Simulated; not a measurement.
Input:

Input:
```yaml
crystal:
  lattice:
    - [2.8147254713, -6.1910591017, 0.0]
    - [2.8147254713, 6.1910591017, 0.0]
    - [0.0, 0.0, 5.5780431913]
  atoms:
    - { symbol: Bi, position: [0.9108338968, 0.0891661032, 0.75] }
    - { symbol: Bi, position: [0.0891661032, 0.9108338968, 0.25] }
    - { symbol: Pb, position: [0.6072589619, 0.3927410381, 0.75] }
    - { symbol: Pb, position: [0.3927410381, 0.6072589619, 0.25] }
    - { symbol: Cl, position: [0.2545337368, 0.7454662632, 0.75] }
    - { symbol: Cl, position: [0.7454662632, 0.2545337368, 0.25] }
    - { symbol: O, position: [0.2370336546, 0.2370336546, 0.5] }
    - { symbol: O, position: [0.7629663454, 0.7629663454, 0.5] }
    - { symbol: O, position: [0.7629663454, 0.7629663454, 0.0] }
    - { symbol: O, position: [0.2370336546, 0.2370336546, 0.0] }
kpoints:
  mp_grid: { grid: [6, 6, 5] }
hamiltonian:
  xc: r2scan
  dispersion: d4
  pseudopotentials: { kind: paw }
scf:
  occupations: { method: gaussian, width: 0.01 }
relax:
  f_tol: 0.01
  max_steps: 60
  cell: { stress_tol: 0.015 }
output: { eigenvalues: true }
```

Output (shortened):

```
Pseudopotential: Bi, paw, valence charge 15
Pseudopotential: Pb, paw, valence charge 14
Pseudopotential: Cl, paw, valence charge 7
Pseudopotential: O, paw, valence charge 6
Functional definition: r2SCAN
Crystal: 10 atoms, lattice volume = 194.407 Å³
Basis set: ecut = 500 eV, 4929 PW (Γ), exchange–correlation on 200×200×180 points (64 copies of the dense FFT grid, shifted against one another)
Bands: 58, of which v1, the nominal top of the filled ones, is band 48 counted from 1 (47 counted from 0)
Symmetry: 8 space group operations
Space group: Cmcm (ITA 63), of the structure as read, at distance tolerance 5.8e-5 Å
k-points: 39 of 180
SCF iter   1: F=—  HF=-53110.054290 eV  |F-HF|=—  |Δ(HF+E_count)|=         —  Δρ=7.26e-3  dr2=8.68e-2  dr2_τ=2.24e-1  ethr=1.77e-3  ⟨swp⟩=6.3  Hψ=8766  notcnv=0
preconditioner: auto → Resta (q_TF=auto, 2.426 Å⁻¹)
SCF iter   2: F=—  HF=-53110.189131 eV  |F-HF|=—  |Δ(HF+E_count)|=   1.35e-1  Δρ=3.97e-3  dr2=1.60e-2  dr2_τ=2.02e-3  ethr=9.04e-5  ⟨swp⟩=3.0  Hψ=4499  notcnv=0  defer=181
SCF iter   3: F=—  HF=-53110.189580 eV  |F-HF|=—  |Δ(HF+E_count)|=   4.49e-4  Δρ=1.13e-3  dr2=1.99e-3  dr2_τ=2.30e-4  ethr=1.67e-5  ⟨swp⟩=2.0  Hψ=3616  notcnv=0  defer=181
SCF iter   4: F=—  HF=-53110.189725 eV  |F-HF|=—  |Δ(HF+E_count)|=   1.46e-4  Δρ=3.85e-4  dr2=2.25e-4  dr2_τ=2.93e-5  ethr=2.07e-6  ⟨swp⟩=2.0  Hψ=3734  notcnv=0  defer=181
SCF iter   5: F=—  HF=-53110.189720 eV  |F-HF|=—  |Δ(HF+E_count)|=   5.21e-6  Δρ=1.09e-4  dr2=2.19e-5  dr2_τ=1.92e-6  ethr=2.34e-7  ⟨swp⟩=2.0  Hψ=3459  notcnv=0  defer=181
SCF iter   6: F=—  HF=-53110.189722 eV  |F-HF|=—  |Δ(HF+E_count)|=   1.85e-6  Δρ=2.13e-5  dr2=6.56e-7  dr2_τ=6.03e-8  ethr=2.28e-8  ⟨swp⟩=2.0  Hψ=3530  notcnv=0  defer=181
SCF iter   7: F=-53110.189723 eV  HF=-53110.189723 eV  |F-HF|=3.60e-9  |Δ(HF+E_count)|=   6.04e-7  Δρ=4.31e-6  dr2=3.80e-8  dr2_τ=2.55e-9  ethr=1.04e-10  ⟨swp⟩=11.1  Hψ=12221  notcnv=0
SCF 1 converged in 7 iterations: F = -53110.189723 eV  dr2 = 3.80e-8
relax step   1: F+E_penalty+E_count = -53110.18972263 eV  Δ(F+E_penalty+E_count) = +0.000e0 eV  max|allowed force component| = 4.498e-3 eV/Å  Δτ_max = 0.0000 Å  P = +0.009 GPa  Ω = 194.407 Å³  (7 SCF iters, dr2 threshold 1.00e-7 eV, accepted)
Crystal: 10 atoms, lattice volume = 194.478 Å³
iter 1 solved again at ethr=7.29e-9 eV; its pass at ethr=3.10e-3 eV (dr2=6.99e-6 eV) is discarded
SCF iter   1: F=—  HF=-53110.189684 eV  |F-HF|=—  |Δ(HF+E_count)|=         —  Δρ=6.03e-5  dr2=6.53e-6  dr2_τ=8.40e-5  ethr=7.29e-9  ⟨swp⟩=3.6  Hψ=10510  notcnv=0
preconditioner: auto → Resta (q_TF=auto, 2.425 Å⁻¹)
SCF iter   2: F=—  HF=-53110.189713 eV  |F-HF|=—  |Δ(HF+E_count)|=   2.84e-5  Δρ=2.90e-5  dr2=1.63e-6  dr2_τ=1.00e-7  ethr=6.80e-9  ⟨swp⟩=2.0  Hψ=3812  notcnv=0
SCF iter   3: F=—  HF=-53110.189713 eV  |F-HF|=—  |Δ(HF+E_count)|=   1.03e-7  Δρ=1.75e-5  dr2=4.99e-7  dr2_τ=6.75e-8  ethr=1.69e-9  ⟨swp⟩=2.0  Hψ=3042  notcnv=0
SCF iter   4: F=—  HF=-53110.189712 eV  |F-HF|=—  |Δ(HF+E_count)|=   3.17e-8  Δρ=4.15e-6  dr2=3.70e-8  dr2_τ=3.46e-9  ethr=5.19e-10  ⟨swp⟩=2.0  Hψ=2966  notcnv=0
SCF iter   5: F=—  HF=-53110.189713 eV  |F-HF|=—  |Δ(HF+E_count)|=   1.81e-8  Δρ=1.74e-6  dr2=4.79e-9  dr2_τ=3.28e-10  ethr=3.85e-11  ⟨swp⟩=2.0  Hψ=3571  notcnv=0
SCF iter   6: F=-53110.189713 eV  HF=-53110.189713 eV  |F-HF|=0.00e0  |Δ(HF+E_count)|=   2.26e-9  Δρ=3.18e-7  dr2=1.40e-10  dr2_τ=2.52e-11  ethr=1.76e-12  ⟨swp⟩=8.1  Hψ=10176  notcnv=0
SCF 2 converged in 6 iterations: F = -53110.189713 eV  dr2 = 1.40e-10
relax step   2: F+E_penalty+E_count = -53110.18971251 eV  Δ(F+E_penalty+E_count) = +1.012e-5 eV  max|allowed force component| = 1.090e-3 eV/Å  Δτ_max = 0.0006 Å  P = -0.005 GPa  Ω = 194.478 Å³  energy of the carried Pulay correction = -1.871e-5 eV  (6 SCF …
Crystal: 10 atoms, lattice volume = 194.478 Å³
iter 1 solved again at ethr=2.38e-7 eV; its pass at ethr=3.10e-3 eV (dr2=2.28e-4 eV) is discarded
SCF iter   1: F=—  HF=-53110.189677 eV  |F-HF|=—  |Δ(HF+E_count)|=         —  Δρ=5.59e-5  dr2=1.06e-7  dr2_τ=7.26e-10  ethr=2.38e-7  ⟨swp⟩=3.8  Hψ=15641  notcnv=0
preconditioner: auto → Resta (q_TF=auto, 2.425 Å⁻¹)
SCF iter   2: F=—  HF=-53110.189718 eV  |F-HF|=—  |Δ(HF+E_count)|=   4.05e-5  Δρ=2.82e-5  dr2=2.70e-8  dr2_τ=6.15e-7  ethr=1.10e-10  ⟨swp⟩=3.1  Hψ=5753  notcnv=0
SCF iter   3: F=—  HF=-53110.189726 eV  |F-HF|=—  |Δ(HF+E_count)|=   7.92e-6  Δρ=1.05e-6  dr2=1.43e-9  dr2_τ=4.69e-10  ethr=2.81e-11  ⟨swp⟩=2.0  Hψ=3744  notcnv=0
SCF iter   4: F=—  HF=-53110.189726 eV  |F-HF|=—  |Δ(HF+E_count)|=   2.28e-9  Δρ=2.49e-7  dr2=7.17e-11  dr2_τ=2.74e-11  ethr=1.49e-12  ⟨swp⟩=2.0  Hψ=3705  notcnv=0
SCF iter   5: F=—  HF=-53110.189726 eV  |F-HF|=—  |Δ(HF+E_count)|=  1.02e-10  Δρ=1.22e-7  dr2=1.35e-11  dr2_τ=1.80e-12  ethr=1.00e-12  ⟨swp⟩=7.1  Hψ=10964  notcnv=0
SCF iter   6: F=-53110.189726 eV  HF=-53110.189726 eV  |F-HF|=2.18e-11  |Δ(HF+E_count)|=  1.46e-11  Δρ=2.04e-8  dr2=6.22e-13  dr2_τ=1.65e-13  ethr=1.00e-12  ⟨swp⟩=6.0  Hψ=10353  notcnv=0
SCF 3 converged in 6 iterations: F = -53110.189726 eV  dr2 = 6.22e-13
relax step   3: F+E_penalty+E_count = -53110.18972552 eV  Δ(F+E_penalty+E_count) = -1.301e-5 eV  max|allowed force component| = 1.093e-3 eV/Å  Δτ_max = 0.0000 Å  P = -0.005 GPa  Ω = 194.478 Å³  stress off target by 1.43e-2 GPa  SCF on the basis re-selected at …
basis re-selected at this cell: Δ(F+E_penalty+E_count) = -1.301e-5 eV, ΔP =  0.000 GPa vs the last step
the relaxation is at rest under the 8 symmetry operations that the run kept from its start: a minimum is not shown …
SCF converged after 6 iterations
Stability not checked: this state was not tested for a lower state beside it, because too few of the mixer's solves of this state at the end of the SCF gave a …
Free energy (F): -53110.189726 eV
Harris-Foulkes:  -53110.189726 eV  (|F-HF|=2.18e-11)
Internal energy: -53110.189726 eV  (E = F + TS)
E sigma→0 (E₀):  -53110.189726 eV
Fermi energy:    8.775164 eV
--- Per-component energies (eV) ---
  E_band       = -390.207346
  E_kinetic    = 2201.414469
  E_local      = -7680.848807  (includes V_loc(G=0)·N_el)
  E_nonlocal   = 2081.753436
  E_hartree    = 2816.017146
  E_xc         = -1203.070791
  E_vxc        = -1296.988466  (∫ρ·V_xc dr)
  E_paw        = -44214.302504  (= ΣΔE_a)
  E_vpaw       = -1410.519602  (= ΣTr[D̂ρ^β])
  E_aug_tail   = 0.004011  (compensation charges beyond the density's cutoff)
  E_vtau       = 82.943305  (kinetic-family band-sum trace: ∫τ·v_τ [+ j·A + Jᵃ·Aᵃ] dr)
  E_ewald      = -7113.358656
  E_disp       = -1.079553  (pairwise vdW)
  E_core_change = 3.281522  (= ΣΔE_core)
  E_smearing   =  0.000000  (= −TS)
  E_closure    = 0.000000  (closes the sum)
  Σ components = -53110.189726   (vs F -53110.189726, Δ=0.00e0)
  [band-id]    e_kinetic+e_local+e_nonlocal+2·e_hartree+e_vxc+e_vpaw+e_augmentation_tail+e_vtau = -390.207361   (vs E_band -390.207346, Δ=-1.54e-5)
--- Forces (eV/Å), atoms counted from 1 ---
  atom   1  Bi     0.00000000    -0.00109321     0.00000000
  atom   2  Bi     0.00000000     0.00109321     0.00000000
  atom   3  Pb     0.00000000    -0.00098233     0.00000000
  atom   4  Pb     0.00000000     0.00098233     0.00000000
  atom   5  Cl     0.00000000    -0.00059402     0.00000000
  atom   6  Cl     0.00000000     0.00059402     0.00000000
  atom   7  O      0.00092801     0.00000000     0.00000000
  atom   8  O     -0.00092801     0.00000000     0.00000000
  atom   9  O     -0.00092801     0.00000000     0.00000000
  atom  10  O      0.00092801     0.00000000     0.00000000
  max |Σ_I F_I| component: 1.08e-19 eV/Å
--- Stress (GPa, compression-positive) ---
       -0.014271       0.000000       0.000000
        0.000000      -0.002142       0.000000
        0.000000       0.000000       0.002699
  P = ⅓ Tr σ = -0.0046 GPa (-0.046 kbar)
--- Band table (eV; the first three rows and the last of 39) ---
  k-point 0: bands = ["-15.3584", "-15.3514", "-15.2783", "-15.1188", "-15.1137", "-15.1126", "-15.1044", "-15.0769", "-15.0728", "-15.0552", "-11.8606", "-10.5389", "-10.5085", "-9.8681", "-8.2125", "-8.1852", "-8.1741", "-8.1722", "-8.1654", "-8.1529", …
  k-point 1: bands = ["-15.3527", "-15.3309", "-15.2886", "-15.1264", "-15.1162", "-15.1127", "-15.1009", "-15.0965", "-15.0734", "-15.0537", "-11.7407", "-10.6487", "-10.4791", "-9.9372", "-8.2069", "-8.1829", "-8.1814", "-8.1746", "-8.1730", "-8.1570", …
  k-point 2: bands = ["-15.3362", "-15.3121", "-15.2737", "-15.1951", "-15.1122", "-15.1112", "-15.0976", "-15.0959", "-15.0712", "-15.0614", "-11.4196", "-11.0039", "-10.3188", "-10.1123", "-8.2016", "-8.2013", "-8.1851", "-8.1748", "-8.1719", "-8.1700", …
  k-point 38: bands = ["-15.3361", "-15.3120", "-15.2735", "-15.1950", "-15.1125", "-15.1114", "-15.0979", "-15.0960", "-15.0711", "-15.0617", "-11.4135", "-11.0014", "-10.3167", "-10.1107", "-8.1917", "-8.1834", "-8.1764", "-8.1756", "-8.1745", "-8.1686", …
--- Relaxed structure (2 steps of the walk, 2 accepted, 1 SCFs on fresh bases) ---
  F+E_penalty+E_count = -53110.18972552 eV   max|allowed force component| = 1.093e-3 eV/Å   (the final SCF, on the basis selected at the relaxed cell)
  cell:  # Å, volume = 194.4779 Å³
    - [2.8158523552550534, -6.191771054904689, 0.0]
    - [2.8158523552550534, 6.191771054904689, 0.0]
    - [0.0, 0.0, 5.577191548036733]
  atoms:
    - { symbol: Bi, position: [0.9108475071060663, 0.0891524928939339, 0.7499999999999998] }
    - { symbol: Bi, position: [0.0891524928939339, 0.9108475071060663, 0.24999999999999997] }
    - { symbol: Pb, position: [0.6072305115537926, 0.39276948844620735, 0.7499999999999998] }
    - { symbol: Pb, position: [0.39276948844620735, 0.6072305115537926, 0.24999999999999997] }
    - { symbol: Cl, position: [0.2545646533442645, 0.7454353466557355, 0.7499999999999998] }
    - { symbol: Cl, position: [0.7454353466557355, 0.2545646533442645, 0.24999999999999997] }
    - { symbol: O, position: [0.23692540146398103, 0.23692540146398103, 0.49999999999999994] }
    - { symbol: O, position: [0.7630745985360187, 0.7630745985360187, 0.49999999999999994] }
    - { symbol: O, position: [0.7630745985360187, 0.7630745985360187, 0.0] }
    - { symbol: O, position: [0.23692540146398103, 0.23692540146398103, 0.0] }
```

Cost: about 2.5 core-minutes (a rough figure) on shared cores.

The first step of the workflow began from a Materials Project structure, measured or hypothetical; the Crystallography Open Database files this formula in space group No. 63, but the cells were not matched. Its standing as an ambient phase is unchecked. Symmetry was held in the r²SCAN+D4 relaxation; its stability against distortions is not shown here. Spin–orbit coupling is left out wherever it is not named.

Potentials: the later of the program's two PAW sets.

The program is a plane-wave DFT code.
